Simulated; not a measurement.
Unnamed-code input:

Unnamed-code input:
```yaml
crystal:
  lattice:
    - [3.5007220679, 0.0, 0.0]
    - [0.0, 3.5007220679, 0.0]
    - [0.0, 0.0, 7.0011708406]
  atoms:
    - { symbol: Si, position: [0.0, 0.0, 0.5] }
    - { symbol: Ni, position: [0.5, 0.5, 0.0] }
    - { symbol: Ni, position: [0.5, 0.5, 0.5] }
    - { symbol: Ni, position: [0.5, 0.0, 0.2567198103] }
    - { symbol: Ni, position: [0.5, 0.0, 0.7432801897] }
    - { symbol: Ni, position: [0.0, 0.5, 0.2567198103] }
    - { symbol: Ni, position: [0.0, 0.5, 0.7432801897] }
    - { symbol: Ge, position: [0.0, 0.0, 0.0] }
kpoints:
  mp_grid: { grid: [12, 12, 6] }
  band_path:
    path:
      - [[0.0, 0.0, 0.0], [0.0, 0.5, 0.0], [0.5, 0.5, 0.0], [0.0, 0.0, 0.0], [0.0, 0.0, 0.5], [0.0, 0.5, 0.5], [0.5, 0.5, 0.5], [0.0, 0.0, 0.5]]  # Γ-X-M-Γ-Z-R-A-Z
      - [[0.0, 0.5, 0.0], [0.0, 0.5, 0.5]]  # X-R
      - [[0.5, 0.5, 0.0], [0.5, 0.5, 0.5]]  # M-A
    npoints: 12
hamiltonian:
  xc: r2scan
  pseudopotentials: { paw: { folder: ./paw }, kind: paw }
scf:
  n_extra_bands: 16
  convergence: { dr2_threshold: 0.0000000001 }
  occupations: { method: gaussian, width: 0.05 }
checkpoint: { write: metal.run }
output:
  forces: true
  stress: true
  eigenvalues: true
  cutoff_correction: 700 eV
  dos:
    e_range: [-15.0, 12.0]
    de: 0.05
    nscf_kmesh: { grid: [18, 18, 9] }
    projected: { site_lists: { cell: [Ge, Ni, Si] } }
```

Output (shortened):

```
Pseudopotentials: kind: paw
Pseudopotential: Si, paw, valence charge 4
Pseudopotential: Ni, paw, valence charge 18
Pseudopotential: Ge, paw, valence charge 14
Functional definition: r2SCAN
Crystal: 8 atoms, lattice volume = 85.800 Å³
Basis set: ecut = 500 eV, 2153 PW (Γ), exchange–correlation on 108×108×216 points (64 copies of the dense FFT grid, shifted against one another)
Bands: 79, of which v1, the nominal top of the filled ones, is band 63 counted from 1 (62 counted from 0)
Symmetry: 16 space group operations
Space group: P4/mmm (ITA 123), of the structure as read, at distance tolerance 4.4e-5 Å
k-points: 112 of 864
PAW frozen core: Si, regenerated for the run's functional
PAW frozen core: Ni, regenerated for the run's functional
PAW frozen core: Ge, regenerated for the run's functional
Initial density: superposition of atomic densities (chi_scale 0.1, normalization cell, long waves kept (reshape's long-wave potential 0.06 eV rms))
Initial wavefunctions: pseudopotential atomic-orbital guess
Eigensolver: davidson
Functional: x = r2scan, c = r2scan; τ floored in thin density (d = 2e-4 eV/Å³)
SCF iter   1: F=—  HF=-40018.212996 eV  |F-HF|=—  |Δ(HF+E_count)|=         —  Δρ=1.22e-1  dr2=1.29e1  dr2_τ=4.12e-1  ethr=3.10e-3  ⟨swp⟩=4.8  Hψ=35266  notcnv=0  defer=143
all-band conjugate gradients solve this SCF's bands
preconditioner: auto → Kerker (q_TF=auto, 2.909 Å⁻¹)
SCF iter   2: F=—  HF=-40017.376723 eV  |F-HF|=—  |Δ(HF+E_count)|=   8.36e-1  Δρ=7.77e-2  dr2=2.70e0  dr2_τ=5.87e-2  ethr=3.10e-3  ⟨swp⟩=3.1  Hψ=18019  notcnv=0  defer=1124
SCF iter   3: F=—  HF=-40016.783768 eV  |F-HF|=—  |Δ(HF+E_count)|=   5.93e-1  Δρ=4.12e-2  dr2=2.63e0  dr2_τ=6.52e-3  ethr=2.14e-3  ⟨swp⟩=3.0  Hψ=14932  notcnv=0  defer=1092
SCF iter   4: F=—  HF=-40016.778038 eV  |F-HF|=—  |Δ(HF+E_count)|=   5.73e-3  Δρ=6.91e-2  dr2=3.18e0  dr2_τ=8.02e-3  ethr=2.09e-3  ⟨swp⟩=3.0  Hψ=11563  notcnv=0  defer=1092
SCF iter   5: F=—  HF=-40016.447340 eV  |F-HF|=—  |Δ(HF+E_count)|=   3.31e-1  Δρ=1.70e-2  dr2=2.12e-1  dr2_τ=2.85e-3  ethr=2.09e-3  ⟨swp⟩=2.9  Hψ=11051  notcnv=0  defer=1091
SCF iter   6: F=—  HF=-40016.555734 eV  |F-HF|=—  |Δ(HF+E_count)|=   1.08e-1  Δρ=5.62e-2  dr2=1.98e0  dr2_τ=8.21e-3  ethr=1.68e-4  ⟨swp⟩=3.1  Hψ=16200  notcnv=0  defer=1085
SCF iter   7: F=—  HF=-40016.430013 eV  |F-HF|=—  |Δ(HF+E_count)|=   1.26e-1  Δρ=6.85e-3  dr2=3.25e-2  dr2_τ=1.02e-3  ethr=1.68e-4  ⟨swp⟩=3.2  Hψ=17623  notcnv=0  defer=1081
SCF iter   8: F=—  HF=-40016.427067 eV  |F-HF|=—  |Δ(HF+E_count)|=   2.95e-3  Δρ=6.05e-3  dr2=2.85e-2  dr2_τ=1.22e-4  ethr=2.58e-5  ⟨swp⟩=2.0  Hψ=13653  notcnv=0  defer=1081
SCF iter  20: F=-40016.428133 eV  HF=-40016.428133 eV  |F-HF|=7.28e-12  |Δ(HF+E_count)|=  8.00e-11  Δρ=2.04e-7  dr2=2.68e-11  dr2_τ=1.25e-12  ethr=1.00e-12  ⟨swp⟩=10.7  Hψ=51662  notcnv=0
SCF 1 converged in 20 iterations: F = -40016.428133 eV  dr2 = 2.68e-11
NSCF: frozen V_eff on 111 k-points
NSCF: frozen V_eff on 275 k-points
SCF converged after 20 iterations
Free energy (F): -40016.428133 eV
Harris-Foulkes:  -40016.428133 eV  (|F-HF|=7.28e-12)
Internal energy: -40016.421227 eV  (E = F + TS)
E sigma→0 (E₀):  -40016.424680 eV
Entropy (-TS):   -0.006906 eV (-0.863 meV/atom)
Estimated correction to a cutoff of 700 eV: -0.013228 eV
Fermi energy:    18.084524 eV
--- Per-component energies (eV) ---
  E_band       = -1829.561771
  E_kinetic    = 2190.270602
  E_local      = -19464.630330  (includes V_loc(G=0)·N_el)
  E_nonlocal   = -441.331921
  E_hartree    = 10505.837437
  E_xc         = -778.530534
  E_vxc        = -1093.953913  (∫ρ·V_xc dr)
  E_paw        = -12572.033363  (= ΣΔE_a)
  E_vpaw       = -4103.355845  (= ΣTr[D̂ρ^β])
  E_aug_tail   = 0.003048  (compensation charges beyond the density's cutoff)
  E_vtau       = 71.762032  (kinetic-family band-sum trace: ∫τ·v_τ [+ j·A + Jᵃ·Aᵃ] dr)
  E_ewald      = -19453.043569
  E_core_change = -2.962598  (= ΣΔE_core)
  E_smearing   = -0.006906  (= −TS)
  E_closure    = 0.000000  (closes the sum)
  Σ components = -40016.428133   (vs F -40016.428133, Δ=0.00e0)
  [band-id]    e_kinetic+e_local+e_nonlocal+2·e_hartree+e_vxc+e_vpaw+e_augmentation_tail+e_vtau = -1829.561452   (vs E_band -1829.561771, Δ=3.19e-4)
--- Forces (eV/Å), atoms counted from 1 ---
  atom   1  Si     0.00000000     0.00000000     0.00000000
  atom   2  Ni     0.00000000     0.00000000     0.00000000
  atom   3  Ni     0.00000000     0.00000000     0.00000000
  atom   4  Ni     0.00000000     0.00000000    -0.00105885
  atom   5  Ni     0.00000000     0.00000000     0.00105885
  atom   6  Ni     0.00000000     0.00000000    -0.00105885
  atom   7  Ni     0.00000000     0.00000000     0.00105885
  atom   8  Ge     0.00000000     0.00000000     0.00000000
  max |Σ_I F_I| component: 0.0 eV/Å
--- Stress (GPa, compression-positive) ---
       -0.014461       0.000000       0.000000
        0.000000      -0.014461       0.000000
        0.000000       0.000000      -0.003132
  P = ⅓ Tr σ = -0.0107 GPa (-0.107 kbar)
  The stress holds the Pulay correction. Without it, at fixed plane waves, as pw.x and ABINIT print it: P = -0.1442 GPa
  The stress includes an estimate of the error left by incomplete SCF convergence (largest component -0.0001 GPa).
--- Band table (eV; the first three rows and the last of 112) ---
  k-point 0: bands = ["-88.7706", "-88.7441", "-88.7379", "-88.7195", "-88.7194", "-88.6978", "-47.7463", "-47.7463", "-47.7372", "-47.7079", "-47.7079", "-47.7013", "-47.6920", "-47.6920", "-47.6751", "-47.6729", "-47.6578", "-47.6578", "-47.5573", "-47.5277", "-47.5277", "-47.5122", "-47.5122", "-47.5015", "-7.3420", "-7.3350", "-7.3300", "-7.3300", "-7.3297", "5.0848", "7.2557", "9.8106", "12.8654", "13.8677", "13.8824", "13.9340", "14.0578", "14.0578", "14.3953", "14.4085", "14.4085", "14.8789", "15.1313", "15.8265", "15.8265", "15.9523", "16.0036", "16.4900", "16.4900", "16.5027", "16.6558", "16.7162", "16.7162", "16.8408", "17.0187", "17.0187", "17.0827", "17.3487", "17.3604", "17.4194", "17.7306", "18.1344", "18.1349", "18.1349", "18.1359", "21.8873", "21.8873", "22.7574", "23.8090", "23.8090", "23.8246", "24.4263", "25.0141", "25.3039", "26.0543", "29.2536", "29.3053", "29.3053", "29.3159"]
  k-point 1: bands = ["-88.7705", "-88.7448", "-88.7373", "-88.7195", "-88.7194", "-88.6979", "-47.7456", "-47.7456", "-47.7355", "-47.7098", "-47.7098", "-47.7039", "-47.6910", "-47.6910", "-47.6749", "-47.6731", "-47.6578", "-47.6578", "-47.5551", "-47.5267", "-47.5267", "-47.5131", "-47.5131", "-47.5028", "-7.3420", "-7.3350", "-7.3300", "-7.3300", "-7.3297", "5.1650", "6.9774", "10.2105", "12.8811", "13.7407", "13.8576", "13.9220", "14.0869", "14.0869", "14.3942", "14.3942", "14.4163", "14.8393", "15.0137", "15.8036", "15.8036", "15.9337", "16.0483", "16.2657", "16.2657", "16.4767", "16.7251", "16.7845", "16.7845", "16.8207", "16.9378", "17.1832", "17.1832", "17.3493", "17.3776", "17.4189", "17.6961", "18.1345", "18.1358", "18.2807", "18.2807", "21.3466", "21.3466", "22.9653", "23.8466", "24.4314", "24.4314", "24.4372", "25.3027", "25.3145", "26.1826", "29.0629", "29.0629", "29.0638", "29.3997"]
  k-point 2: bands = ["-88.7703", "-88.7459", "-88.7363", "-88.7195", "-88.7194", "-88.6979", "-47.7440", "-47.7440", "-47.7310", "-47.7133", "-47.7133", "-47.7101", "-47.6892", "-47.6892", "-47.6746", "-47.6734", "-47.6578", "-47.6578", "-47.5505", "-47.5238", "-47.5238", "-47.5157", "-47.5157", "-47.5058", "-7.3420", "-7.3350", "-7.3300", "-7.3300", "-7.3297", "5.3913", "6.4542", "11.0856", "12.7659", "13.4377", "13.6729", "14.0694", "14.1646", "14.1646", "14.3469", "14.3469", "14.4722", "14.7492", "14.7567", "15.7766", "15.7766", "15.8969", "15.9821", "15.9821", "16.1564", "16.4028", "16.4279", "16.9160", "16.9456", "16.9456", "17.1439", "17.2427", "17.2427", "17.3021", "17.3478", "17.4217", "17.5972", "18.1347", "18.1356", "18.7774", "18.7774", "20.4292", "20.4292", "23.2416", "23.8849", "24.4589", "25.3003", "25.5793", "25.5793", "26.2210", "26.5432", "28.2291", "28.2291", "28.5743", "29.8128"]
  k-point 111: bands = ["-88.7618", "-88.7317", "-88.7317", "-88.7317", "-88.7317", "-88.7001", "-47.7615", "-47.7615", "-47.7598", "-47.7598", "-47.7188", "-47.7188", "-47.6822", "-47.6496", "-47.6417", "-47.6417", "-47.6277", "-47.6277", "-47.6171", "-47.6170", "-47.5142", "-47.4927", "-47.4805", "-47.4804", "-7.3454", "-7.3375", "-7.3375", "-7.3186", "-7.2976", "8.5472", "9.2492", "12.1491", "12.1491", "12.2388", "12.2388", "13.7638", "13.8840", "13.8935", "14.0209", "14.8147", "14.8147", "15.0037", "15.0037", "15.7085", "15.7702", "15.7702", "15.8187", "15.8187", "15.8759", "15.9373", "16.0960", "16.7417", "16.7417", "16.7590", "16.7590", "16.8193", "16.8828", "16.8938", "16.9521", "17.0051", "17.0893", "17.5192", "17.6406", "18.2647", "18.2647", "18.3242", "18.3242", "20.2124", "20.9703", "23.5156", "23.5156", "23.7715", "23.7715", "24.8346", "24.9481", "29.6219", "30.8277", "33.6584", "33.6584"]
  band table: 79 of 79 bands, residual norms ≤ 1.0e-3 eV
```

Cost: around 5 core-minutes (rough) on shared cores.

The first step of the workflow began from a Materials Project structure, measured or hypothetical; the Crystallography Open Database copy checked does not list it. With Si and Ge taken as one species the cell is close to the higher symmetry Pm-3m, so it may be an ordered model of a mixed-site phase. Whether it is the stable phase at ambient conditions was not checked. Symmetry was held in the r²SCAN relaxation; its stability against distortions is not shown here. No spin polarisation was allowed. Spin–orbit coupling is left out wherever it is not named.

Potentials: the earlier of the program's two PAW sets. The files were generated under PBE; for other functionals the program regenerates the frozen cores, and for LDA and PBEsol the local potential too.

The unnamed code is a plane-wave DFT program.
